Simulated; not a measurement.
A starting guess for HfO₂:

```yaml
crystal:
  lattice:
    - [0.00000, 2.52836, 2.52836]
    - [2.52836, 0.00000, 2.52836]
    - [2.52836, 2.52836, 0.00000]
  atoms:
    - { symbol: Hf, position: [0.00000, 0.00000, 0.00000] }
    - { symbol: O, position: [0.25000, 0.25000, 0.25000] }
    - { symbol: O, position: [0.75000, 0.75000, 0.75000] }
```

Task: What pressure does PBEsol (plane waves, PAW) find here?

Result: -2.0 GPa.

Task: Cell and atoms are relaxed under the start's symmetry. What changes?

Result: The volume shrinks by 0.8 % and the energy changes by 0 meV/atom; space group Fm-3m. Structure at the end of this relaxation, on an 8×8×8 k-mesh:
```yaml
crystal:
  lattice:
    - [0.00000, 2.52190, 2.52190]
    - [2.52190, 0.00000, 2.52190]
    - [2.52190, 2.52190, 0.00000]
  atoms:
    - { symbol: Hf, position: [0.00000, 0.00000, 0.00000] }
    - { symbol: O, position: [0.25000, 0.25000, 0.25000] }
    - { symbol: O, position: [0.75000, 0.75000, 0.75000] }
```

This is a known high-temperature phase of the composition, computed here at zero pressure and temperature. The PBEsol relaxation kept the symmetry of its start; its stability against distortions is not shown here. No spin polarisation was allowed. Spin–orbit coupling is left out wherever it is not named.

Potentials: the later of the program's two PAW sets.
